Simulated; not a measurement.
AlNi (CsCl type), relaxed and computed with several functionals (plane waves, PAW).

| functional | a (Å) | ΔH_f (eV/atom) | B₀ by P(V) fit (GPa) |
|---|---|---|---|
| LDA | 2.832 | -0.71 | 186 |
| PBEsol | 2.862 | -0.67 | 173 |
| PBE | 2.893 | -0.65 | 159 |

All cells were relaxed under the symmetry of their starts (and spin orders); stability against distortions was not tested throughout. Rows with no word on spin ran without spin polarisation.

Potentials: the earlier of the program's two PAW sets. The files were generated under PBE; for other functionals the program regenerates the frozen cores, and for LDA and PBEsol the local potential too.

The program is a plane-wave DFT code.

Formation energies count from the lowest solids of the elements computed at the same level, not from gases.
